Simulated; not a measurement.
A run. Input:

Input:
```yaml
crystal:
  lattice:
    - [4.0167698971, 0.0, 0.0]
    - [0.0, 4.0167698971, 0.0]
    - [0.0, 0.0, 7.6970036562]
  atoms:  # started spin-polarised (site moments not shown); ended ferromagnetic
    - { symbol: Y, position: [0.0, 0.5, 0.3493761789] }
    - { symbol: Y, position: [0.5, 0.0, 0.6506238211] }
    - { symbol: Ti, position: [0.0, 0.0, 0.0] }
    - { symbol: Ti, position: [0.5, 0.5, 0.0] }
    - { symbol: Si, position: [0.0, 0.5, 0.7663031293] }
    - { symbol: Si, position: [0.5, 0.0, 0.2336968707] }
kpoints:
  mp_grid: { grid: [10, 10, 6] }
  band_path:
    path:
      - [[0.0, 0.0, 0.0], [0.0, 0.5, 0.0], [0.5, 0.5, 0.0], [0.0, 0.0, 0.0], [0.0, 0.0, 0.5], [0.0, 0.5, 0.5], [0.5, 0.5, 0.5], [0.0, 0.0, 0.5]]  # Γ-X-M-Γ-Z-R-A-Z
      - [[0.0, 0.5, 0.0], [0.0, 0.5, 0.5]]  # X-R
      - [[0.5, 0.5, 0.0], [0.5, 0.5, 0.5]]  # M-A
    npoints: 12
hamiltonian:
  xc: r2scan
  pseudopotentials: { kind: paw }
magnetization: { spin_polarized: true }
scf:
  n_extra_bands: 14
  convergence: { dr2_threshold: 0.0000000001 }
  occupations: { method: gaussian, width: 0.05 }
checkpoint: { write: metal.run }
output:
  forces: true
  stress: true
  eigenvalues: true
  cutoff_correction: 700 eV
  dos:
    e_range: [-15.0, 12.0]
    de: 0.05
    nscf_kmesh: { grid: [16, 16, 8] }
    projected: { site_lists: { cell: [Si, Ti, Y] } }
```

Output (shortened):

```
Pseudopotential: Y, paw, valence charge 11
Pseudopotential: Ti, paw, valence charge 12
Pseudopotential: Si, paw, valence charge 4
Functional definition: r2SCAN
Crystal: 6 atoms, lattice volume = 124.187 Å³
Basis set: ecut = 500 eV, 3181 PW (Γ), exchange–correlation on 120×120×240 points (64 copies of the dense FFT grid, shifted against one another)
Bands: 41, of which v1, the nominal top of the filled ones, is band 27 counted from 1 (26 counted from 0)
Symmetry: 16 space group operations
Space group: P4/nmm (ITA 129), of the structure as read, at distance tolerance 5.0e-5 Å
k-points: 84 of 600
SCF iter   1: F=—  HF=-14006.327985 eV  |F-HF|=—  |Δ(HF+E_count)|=         —  Δρ=2.66e-2 (↑2.66e-2 ↓1.46e-2)  dr2=6.14e0  dr2_τ=2.28e-2  dr2_m=1.35e-1  M=1.749 μB ∫|m|=1.839 μB  β_m=0.96  ethr=3.10e-3  ⟨swp⟩=5.9  Hψ=30672  notcnv=0  defer=40
Mixer restart at iter 1: flushing history
preconditioner: auto → Kerker (q_TF=auto, 2.375 Å⁻¹)
spin=Collinear: Kerker preconditioning applied to the charge; magnetization (m = ρ↑ − ρ↓) channel mixes plain (no charge-response kernel on spin).
SCF iter   2: F=—  HF=-14008.565828 eV  |F-HF|=—  |Δ(HF+E_count)|=    2.24e0  Δρ=1.49e-2 (↑1.49e-2 ↓1.39e-2)  dr2=4.76e0  dr2_τ=2.35e-3  dr2_m=7.36e-3  M=1.772 μB ∫|m|=1.929 μB  β_m=0.30  ethr=3.10e-3  ⟨swp⟩=2.4  Hψ=10905  notcnv=0  defer=1102  κ⁻¹=1.0e0(r=1)
SCF iter   3: F=—  HF=-14010.581214 eV  |F-HF|=—  |Δ(HF+E_count)|=    2.02e0  Δρ=1.60e-2 (↑1.60e-2 ↓1.42e-2)  dr2=1.93e0  dr2_τ=4.05e-3  dr2_m=1.97e-1  M=1.894 μB ∫|m|=2.160 μB  β_m=0.42  ethr=3.10e-3  ⟨swp⟩=2.9  Hψ=11656  notcnv=0  defer=1102  κ⁻¹=5.0e-2(r=2)…
SCF iter   4: F=—  HF=-14010.424444 eV  |F-HF|=—  |Δ(HF+E_count)|=   1.57e-1  Δρ=6.99e-3 (↑6.20e-3 ↓6.99e-3)  dr2=5.61e-2  dr2_τ=1.95e-3  dr2_m=4.02e-2  M=2.191 μB ∫|m|=2.434 μB  β_m=1.00  ethr=3.10e-3  ⟨swp⟩=2.2  Hψ=9863  notcnv=0  defer=1147  κ⁻¹=1.2e-2(r=3)…
SCF iter   5: F=—  HF=-14010.648118 eV  |F-HF|=—  |Δ(HF+E_count)|=         —  Δρ=3.35e-3 (↑2.81e-3 ↓3.35e-3)  dr2=3.63e-2  dr2_τ=3.97e-4  dr2_m=3.70e-3  M=2.480 μB ∫|m|=2.696 μB  β_m=1.00  ethr=1.04e-4  ⟨swp⟩=2.9  Hψ=12564  notcnv=0  defer=1146
Mixer restart at iter 5: flushing history
SCF iter   6: F=—  HF=-14010.747682 eV  |F-HF|=—  |Δ(HF+E_count)|=   9.96e-2  Δρ=2.36e-3 (↑2.36e-3 ↓2.03e-3)  dr2=3.75e-2  dr2_τ=1.21e-4  dr2_m=9.14e-4  M=2.581 μB ∫|m|=2.818 μB  β_m=1.00  ethr=6.71e-5  ⟨swp⟩=2.1  Hψ=9710  notcnv=0  defer=1146  κ⁻¹=1.0e0(r=1)
SCF iter   7: F=—  HF=-14010.782572 eV  |F-HF|=—  |Δ(HF+E_count)|=   3.49e-2  Δρ=2.02e-3 (↑2.02e-3 ↓1.67e-3)  dr2=3.63e-2  dr2_τ=6.82e-5  dr2_m=4.79e-4  M=2.619 μB ∫|m|=2.866 μB  β_m=1.00  ethr=6.71e-5  ⟨swp⟩=2.0  Hψ=8230  notcnv=0  defer=1146  κ⁻¹=3.1e-2(r=2)…
SCF iter   8: F=—  HF=-14010.831016 eV  |F-HF|=—  |Δ(HF+E_count)|=   4.84e-2  Δρ=8.22e-4 (↑8.22e-4 ↓7.79e-4)  dr2=1.10e-2  dr2_τ=9.15e-6  dr2_m=1.37e-4  M=2.660 μB ∫|m|=2.920 μB  β_m=1.00  ethr=6.71e-5  ⟨swp⟩=2.0  Hψ=9551  notcnv=0  defer=1146  κ⁻¹=9.1e-3(r=3)…
SCF iter  22: F=-14010.836874 eV  HF=-14010.836874 eV  |F-HF|=3.64e-12  |Δ(HF+E_count)|=  1.53e-10  Δρ=4.88e-8 (↑4.88e-8 ↓3.98e-8)  dr2=5.34e-12  dr2_τ=1.06e-13  dr2_m=9.69e-13  M=2.674 μB ∫|m|=2.946 μB  ethr=1.00e-12  ⟨swp⟩=10.1  Hψ=34152  notcnv=0
SCF 1 converged in 22 iterations: F = -14010.836874 eV  dr2 = 5.34e-12
Stability not checked (another_mixer)
NSCF: frozen V_eff on 111 k-points
NSCF: frozen V_eff on 225 k-points
SCF converged after 22 iterations
Magnetization: 2.6743 μB (28.3371 up, 25.6629 down)
Absolute magnetization: 2.9462 μB (∫|ρ↑−ρ↓|, with the PAW one-centre terms)
Spin contamination: 0.0802 ħ² per cell (⟨S²⟩ above its minimum at these occupations)
Per-site moments (μB) at R_I (Å): [(0.1600102668933906, 1.2278375508295332), (0.16001026689339065, 1.2278375508295332), (0.6911883597943371, 1.1121575305364781), (0.6911883597943371, 1.1121575305364781), (-0.0496658011510791, 1.1121575305364781), …
Free energy (F): -14010.836874 eV
Harris-Foulkes:  -14010.836874 eV  (|F-HF|=3.64e-12)
Internal energy: -14010.832108 eV  (E = F + TS)
E sigma→0 (E₀):  -14010.834491 eV
Entropy (-TS):   -0.004766 eV (-0.794 meV/atom)
Estimated correction to a cutoff of 700 eV: -0.010532 eV
Fermi energy:    10.803246 eV
--- Per-component energies (eV) ---
  E_band       = -577.449356
  E_kinetic    = 1237.738399
  E_local      = -3570.342499  (includes V_loc(G=0)·N_el)
  E_nonlocal   = 164.154678
  E_hartree    = 1411.115923
  E_xc         = -627.672412
  E_vxc        = -812.777012  (∫ρ·V_xc dr)
  E_paw        = -8836.215862  (= ΣΔE_a)
  E_vpaw       = -464.752721  (= ΣTr[D̂ρ^β])
  E_aug_tail   = 0.000191  (compensation charges beyond the density's cutoff)
  E_vtau       = 46.297660  (kinetic-family band-sum trace: ∫τ·v_τ [+ j·A + Jᵃ·Aᵃ] dr)
  E_ewald      = -3788.642839
  E_core_change = -0.967687  (= ΣΔE_core)
  E_smearing   = -0.004766  (= −TS)
  E_closure    =  0.000000  (closes the sum)
  Σ components = -14010.836874   (vs F -14010.836874, Δ=0.00e0)
  [band-id]    e_kinetic+e_local+e_nonlocal+2·e_hartree+e_vxc+e_vpaw+e_augmentation_tail+e_vtau = -577.449459   (vs E_band -577.449356, Δ=-1.03e-4)
--- Forces (eV/Å), atoms counted from 1 ---
  atom   1  Y      0.00000000     0.00000000    -0.00005367
  atom   2  Y      0.00000000     0.00000000     0.00005367
  atom   3  Ti     0.00000000     0.00000000     0.00000000
  atom   4  Ti     0.00000000     0.00000000     0.00000000
  atom   5  Si     0.00000000     0.00000000    -0.00040548
  atom   6  Si     0.00000000     0.00000000     0.00040548
  max |Σ_I F_I| component: 1.39e-17 eV/Å
--- Stress (GPa, compression-positive) ---
        0.000555       0.000000       0.000000
        0.000000       0.000555       0.000000
        0.000000       0.000000      -0.001557
  P = ⅓ Tr σ = -0.0001 GPa (-0.001 kbar)
--- Band table (eV; the first three rows and the last of 168) ---
  k-point 0 ↑: bands = ["-48.6002", "-48.4832", "-32.9391", "-32.9010", "-24.0103", "-24.0103", "-23.7596", "-23.6450", "-23.5851", "-23.5851", "-12.3836", "-12.3299", "-12.3299", "-12.2088", "-12.2088", "-12.2008", "1.5707", "2.9033", "6.0790", "8.0954", …
  k-point 1 ↑: bands = ["-48.6002", "-48.4832", "-32.9391", "-32.9010", "-24.0103", "-24.0103", "-23.7596", "-23.6450", "-23.5851", "-23.5851", "-12.3822", "-12.3301", "-12.3301", "-12.2086", "-12.2086", "-12.2024", "1.6350", "2.8014", "6.1681", "7.9143", …
  k-point 2 ↑: bands = ["-48.6002", "-48.4832", "-32.9392", "-32.9009", "-24.0103", "-24.0103", "-23.7596", "-23.6450", "-23.5851", "-23.5851", "-12.3793", "-12.3304", "-12.3304", "-12.2083", "-12.2083", "-12.2056", "1.8078", "2.5571", "6.3993", "7.5160", …
  k-point 83 ↓: bands = ["-47.7300", "-47.7300", "-32.7890", "-32.7890", "-23.1507", "-23.1507", "-22.9966", "-22.9966", "-22.6763", "-22.6763", "-12.3052", "-12.3052", "-12.1514", "-12.1514", "-12.1026", "-12.1026", "3.4372", "3.4372", "7.5331", "7.5331", …
```

Cost: very roughly 7 core-minutes on shared cores.

The first step of the workflow began from a Materials Project structure, measured or hypothetical; the Crystallography Open Database copy checked does not list it. Whether it is the stable phase at ambient conditions was not checked. Symmetry was held in the r²SCAN relaxation; its stability against distortions is not shown here. Magnetic state: ferromagnetic, chosen from 2 collinear starts compared on coarse meshes (ties went to the first, and starts can fall back to one state), not a proven ground state. Other orbital occupations within this spin state were not tried. Spin–orbit coupling is left out wherever it is not named.

Potentials: the later of the program's two PAW sets.

The program is a plane-wave DFT code.
